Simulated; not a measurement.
Consider the following.

TeW:
Space group P6₃/m (No. 176); a = 8.903 Å, b = 8.903 Å, c = 4.518 Å, α = 90.00°, β = 90.00°, γ = 120.00°

```csv
atom,site,symmetry,x,y,z
W,6h,m..,0.1955,0.0546,0.2500
Te,6h,m..,0.2975,0.4133,0.2500
```

This is the PBE+D3(BJ)-relaxed structure.

Task: All from DFT-PBE+D3(BJ) with PAW potentials, unless another level is named. Estimate the electronic character.

Result: metallic (no gap).

Task: Next, the formation energy from the elements (no fitted shifts)?

Result: 0.055 eV/atom.

Task: Next, the density of states at the Fermi level?

Result: 0.65 states/eV per atom (mean over ±0.08 eV).

Space group P6_3/m. The start of the workflow was typed in or built on a structure type; neither database checked (COD, Materials Project) lists it. Whether it is the stable phase at ambient conditions was not checked. Symmetry was held in the PBE+D3(BJ) relaxation; its stability against distortions is not shown here. No spin polarisation was allowed. The references are the lowest solids computed at this level, not always the standard phases. Scalar-relativistic: spin–orbit coupling is off unless named, which matters more the heavier the elements.

Potentials: the earlier of the program's two PAW sets.
